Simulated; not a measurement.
Input:

TePt:
```cif
data_Pt2Te2
_chemical_formula_sum 'Te2 Pt2'
_space_group_name_H-M_alt 'P 1'
_space_group_IT_number 1
_cell_length_a 5.61960
_cell_length_b 5.61960
_cell_length_c 3.89085
_cell_angle_alpha 90.000
_cell_angle_beta 90.000
_cell_angle_gamma 138.987
loop_
_space_group_symop_operation_xyz
  'x, y, z'
loop_
_atom_site_label
_atom_site_type_symbol
_atom_site_fract_x
_atom_site_fract_y
_atom_site_fract_z
_atom_site_occupancy
Te1 Te 0.64359 0.35641 0.25000 1
Pt1 Pt 0.89847 0.10153 0.25000 1
Te2 Te 0.35641 0.64359 0.75000 1
Pt2 Pt 0.10153 0.89847 0.75000 1
```

This is the PBEsol-relaxed structure.

Task: All from PBEsol in a plane-wave PAW code, unless another level is named. Estimate the electronic character.

Result: metallic (no gap).

Task: Predict the density of states at the Fermi level.

Result: 0.53 states/eV per atom (mean over ±0.08 eV).

Task: What about the formation energy from the elements (no fitted shifts)?

Result: -0.15 eV/atom.

Space group Cmcm. The start of the workflow was typed in or built on a structure type; neither database checked (COD, Materials Project) lists it. COD files the formula under space group No. 166, 194. Whether it is the stable phase at ambient conditions was not checked. The PBEsol relaxation kept the symmetry of its start; its stability against distortions is not shown here. The run is not spin-polarised. The references are the lowest solids computed at this level, not always the standard phases. Scalar-relativistic: spin–orbit coupling is off unless named, which matters more the heavier the elements.

Potentials: the earlier of the program's two PAW sets. The files were generated under PBE; for other functionals the program regenerates the frozen cores, and for LDA and PBEsol the local potential too.
